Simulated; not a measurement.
Relaxation of AlGaBi₂

Method: DFT r2SCAN, scalar-relativistic, plane waves, PAW. Run with 500 eV cutoff, 10×10×8 k-mesh, Gaussian smearing of 0.10 eV, no spin polarisation.

What was changed in AlGaN2: N → Bi on all its sites, cell and atoms relaxed.

Spin–orbit coupling is left out, which can shift energies with elements as heavy as these.

Command:

```bash
dft run input.yaml --threads 1 --pin off --max-ram 2560MiB --backend cpu --events-out ev --progress --plain --runs-dir out
```

Input:

```yaml
crystal:
  lattice:
    - [4.5147306216, 0.0, 0.0]
    - [0.0, 4.5147306216, 0.0]
    - [0.0, 0.0, 6.3230438797]
  atoms:
    - { symbol: Al, position: [0.5, 0.5, 0.5] }
    - { symbol: Ga, position: [0.0, 0.0, 0.0] }
    - { symbol: Bi, position: [0.5, 0.0, 0.7502734896] }
    - { symbol: Bi, position: [0.0, 0.5, 0.2497265104] }
basis:
  ecutwfc: 500
kpoints:
  mp_grid: { grid: [10, 10, 8] }
hamiltonian:
  xc: r2scan
scf:
  occupations: { method: gaussian, width: 0.1 }
output:
  forces: true
  stress: true
  eigenvalues: true
relax:
  adjacent_minimum: "off"
  f_tol: 0.01
  max_steps: 60
  cell: { stress_tol: 0.1 }
```

F is the free energy. Steps run on the plane waves of an earlier cell, but the last one, and at times one on the way, on a freshly chosen basis, so a repeated geometry can differ a little in energy.

Steps:

```
step F − F(1) (eV) largest force component (eV/Å) V (Å³/atom) P (GPa)
   1         0.0000                           0.008       32.220    -0.03
   2        -0.0007                           0.013       32.188     0.02
   3        -0.0007                           0.018       32.197     0.01
   4        -0.0007                           0.000       32.197     0.00
   5        -0.0007                           0.000       32.197     0.00
```

Relaxed structure:

```xyz
4
Lattice="4.5007 0.0000 0.0000 0.0000 4.5007 0.0000 0.0000 0.0000 6.3579" Properties=species:S:1:pos:R:3 pbc="T T T"
Al    2.2504    2.2504    3.1789
Ga    0.0000    0.0000    0.0000
Bi    2.2504    0.0000    4.7713
Bi    0.0000    2.2504    1.5865
```

It takes space group P-4m2 (No. 115, tetragonal). Conventional cell: a = 4.501 Å, b = 4.501 Å, c = 6.358 Å, α = 90.00°, β = 90.00°, γ = 90.00°. Al (site symmetry -4m2) is surrounded by 4 Bi at 2.76 Å. Ga (site symmetry -4m2) has 4 Bi at 2.75 Å as nearest neighbours. Bi (site symmetry 2mm) is surrounded by 2 Ga at 2.75 Å and 2 Al at 2.76 Å.

The run converged. The run took 11 min on 1 thread of Intel(R) Xeon(R) Processor @ 2.50GHz (Skylake/Cascade Lake), with other jobs on the host, peak memory 0.86 GiB.